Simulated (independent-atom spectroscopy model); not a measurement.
Simulated survey. Each area is atoms × Dirac-Hartree-Slater cross section × dipole angular factor (unpolarised light) × TPP-2M mean free path, with flat transmission and tabulated elemental binding energies, so there are no chemical shifts. The TPP-2M gap parameter is set to 0, which shortens the paths if the solid is an insulator. Listed are full shells bound by more than 14 eV, with kinetic energy above 150 eV and area above 1 % of the strongest (a doublet is listed only if both partners pass the cuts on binding and kinetic energy, and then whole if its stronger partner passes 1 %); Auger lines and the 2s levels of N, O and F are left out, and shallow levels are bands in real solids. Conditions: photon energy 1486.7 eV, 54.7° between source and analyser; density 10.681 g/cm³.

Q: Every element of the compound shows at least one peak. Which elements are present, and in what ratio?

```csv
binding energy (eV),relative intensity
23.8,13.8
26.7,5.0
26.9,9.7
33.6,2.4
57.3,2.5
92.6,10.7
119.0,4.1
157.0,100.0
159.3,4.1
162.3,78.3
196.3,60.2
206.1,41.5
359.2,30.8
412.4,12.7
440.1,81.9
464.0,54.7
506.8,10.2
678.8,33.1
805.2,9.4
939.0,7.7
```

In this model the signal per atom, relative to the largest, is 1.00 for the peak at 157.0, 0.602 for the peak at 196.3.

A: LuBi. Assignments: 23.8 Bi 5d5/2, 26.7 Lu 5p3/2, 26.9 Bi 5d3/2, 33.6 Lu 5p1/2, 57.3 Lu 5s, 92.6 Bi 5p3/2, 119.0 Bi 5p1/2, 157.0 Bi 4f7/2, 159.3 Bi 5s, 162.3 Bi 4f5/2, 196.3 Lu 4d5/2, 206.1 Lu 4d3/2, 359.2 Lu 4p3/2, 412.4 Lu 4p1/2, 440.1 Bi 4d5/2, 464.0 Bi 4d3/2, 506.8 Lu 4s, 678.8 Bi 4p3/2, 805.2 Bi 4p1/2, 939.0 Bi 4s. Intensity over signal per atom gives Bi 100.0/1.00 ≈ 100, Lu 60.2/0.602 ≈ 100, in the ratio 1 : 1.
